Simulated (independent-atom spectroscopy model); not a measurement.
## Eu₃Ti₂O₇: microprobe k-ratios

Material: Eu₃Ti₂O₇, density 7.054 g/cm³ (from a DFT-relaxed cell). k-ratios are calculated against notional pure-element standards by Monte Carlo with 8000 tracks; absorption is included, secondary fluorescence is not, and H to Be give no line. Absorption of lines under 1 keV comes from tables that are poor there, so their k-ratios are uncertain by tens of per cent; lines near an edge of the matrix are ill-defined too.

Beam 15 keV at normal incidence, take-off angle 52.5°.

```csv
line,mass share (%),k-ratio,k / mass fraction,escaping fraction,mean depth (nm)
Eu Lα,68.7,0.602,0.88,0.96,190
Ti Kα,14.4,0.149,1.03,0.94,210
O Kα,16.9,0.0863,0.51,0.29,270
```

Run: 0.69 s of CPU time on 1 thread of Intel(R) Xeon(R) Processor @ 2.60GHz (shared host), peak memory 0.87 GiB. The time includes the standards where they had not yet been cached.
